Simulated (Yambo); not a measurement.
Yambo run on Na₂Se (anti-fluorite, space group Fm-3m, No. 225). The wavefunctions come from this Quantum ESPRESSO step (PBE, PseudoDojo stringent norm-conserving files, scalar-relativistic):

```
&CONTROL
  calculation = 'nscf'
  pseudo_dir = './pseudo'
  outdir = './out'
/
&SYSTEM
  ibrav = 0
  nat = 3
  ntyp = 2
  ecutwfc = 104.0
  ecutrho = 416.0
  occupations = 'fixed'
  force_symmorphic = .true.
  nbnd = 342
/
&ELECTRONS
  conv_thr = 3.0000000000000004e-09
  diago_full_acc = .true.
  diago_thr_init = 1e-08
/
ATOMIC_SPECIES
Na 22.9898 Na.upf
Se 78.9710 Se.upf
CELL_PARAMETERS angstrom
  0.000000000000   3.386531794000   3.386531794000
  3.386531794000   0.000000000000   3.386531794000
  3.386531794000   3.386531794000   0.000000000000
ATOMIC_POSITIONS crystal
Na   0.250000000000   0.250000000000   0.250000000000
Na   0.750000000000   0.750000000000   0.750000000000
Se   0.000000000000   0.000000000000   0.000000000000
K_POINTS automatic
4 4 4 0 0 0
```

Yambo input:

```
rim_cut
gw0
dyson
el_el_corr
HF_and_locXC
ppa
em1d
RandQpts= 1000000
RandGvec= 1 Ry
EXXRLvcs= 104 Ry
VXCRLvcs= 416 Ry
Chimod= "HARTREE"
% BndsRnXp
 12 | 339 |
%
NGsBlkXp= 15 Ry
% LongDrXp
 1.0 | 1.0 | 1.0 |
%
PPAPntXp= 27.2114 eV
% GbndRnge
 1 | 339 |
%
GTermKind= "BG"
DysSolver= "n"
ExtendOut
% QPkrange
 1 | 1 | 21 | 22 |
 3 | 3 | 21 | 22 |
 7 | 7 | 21 | 22 |
 8 | 8 | 21 | 22 |
%
```

k points by index: 1 = Γ, 3 = L, 7 = X, 8 = W.

Resulting energies as the program prints them:

```
#    K-point    Band    Eo [eV]    E [eV]    E-Eo [eV]    Vxc [eV]    Vnlxc [eV]    Sc|Eo [eV]    Sc|E [eV]    dSc/dw|Eo [eV]    Re(Z)    Im(Z)
#
    1    21    0.000000    -1.270102    -1.270102    -13.03234    -15.94765    1.301617    1.645203    -7.360255    0.787097    -0.001844
    1    22    2.113244    2.337362    0.224118    -7.962844    -4.828690    -2.864549    -2.910035    -5.519550    0.831363    -0.001492
    3    21    -0.159803    -1.453764    -1.293961    -12.92753    -15.92902    1.355478    1.707532    -7.402575    0.786135    -0.001872
    3    22    4.200247    4.649227    0.448979    -8.323143    -4.554489    -3.226539    -3.319674    -5.642680    0.828247    -0.001539
    7    21    -0.527166    -1.878854    -1.351688    -12.46477    -15.62410    1.437241    1.807645    -7.455760    0.784928    -0.001936
    7    22    3.521481    3.706700    0.185219    -6.323679    -3.112540    -2.988577    -3.025921    -5.481913    0.832320    -0.001554
    8    21    -0.656754    -2.008493    -1.351739    -12.04872    -15.18635    1.416902    1.785889    -7.426873    0.785582    -0.002061
    8    22    4.597544    4.814878    0.217334    -7.032653    -3.637815    -3.131022    -3.177504    -5.815757    0.823907    -0.001545
```
(The two width columns are left out.) Convergence of these settings isn't established.

Spin-orbit coupling is not included.

Geometry relaxed with PBEsol.
